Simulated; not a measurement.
Consider the following.

BaTe:
```yaml
crystal:
  lattice:
    - [0.00000, 3.47075, 3.47075]
    - [3.47075, 0.00000, 3.47075]
    - [3.47075, 3.47075, 0.00000]
  atoms:
    - { symbol: Ba, position: [0.00000, 0.00000, 0.00000] }
    - { symbol: Te, position: [0.50000, 0.50000, 0.50000] }
```

This is the PBEsol-relaxed structure.

All from PBEsol (plane waves, PAW), unless another level is named. Predict the Born charges (a third of the trace).

Ba +2.58, Te -2.58 e.

And the electronic dielectric constant ε∞ (DFPT)?

6.25.

Space group Fm-3m (rock salt). Symmetry was held in the PBEsol relaxation. Scalar-relativistic: spin–orbit coupling is off unless named, which matters more the heavier the elements.

Potentials: the later of the program's two PAW sets.
